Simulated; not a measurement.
Q: Each is relaxed and computed with an electronic-structure code at the r²SCAN level (PAW). Which is the only metal?
A. CsGeI3, R3m (Cs on 3a, Ge on 3a, I on 9b)
B. GePd2, P-62m (Ge on 2c, Ge on 1b, Pd on 3g, Pd on 3f)
C. SiGe, wurtzite
D. BaGaGeH, P3m1 (Ba on 1b, Ga on 1a, Ge on 1c, H on 1a)

A: B, GePd2, P-62m (Ge on 2c, Ge on 1b, Pd on 3g, Pd on 3f). GePd2: metal; BaGaGeH: gap 0.56 eV; CsGeI3: gap 1.10 eV (direct); SiGe: gap 0.66 eV (indirect). Standing as an ambient phase not checked: GePd2, P-62m (Ge on 2c, Ge on 1b, Pd on 3g, Pd on 3f); BaGaGeH, P3m1 (Ba on 1b, Ga on 1a, Ge on 1c, H on 1a); CsGeI3, R3m (Cs on 3a, Ge on 3a, I on 9b); SiGe, wurtzite. All cells were relaxed under the symmetry of their starts (and spin orders); stability against distortions was not tested throughout. Rows with no word on spin ran without spin polarisation. Scalar-relativistic: spin–orbit coupling is off unless named, which matters more the heavier the elements.

Potentials: the later of the program's two PAW sets.
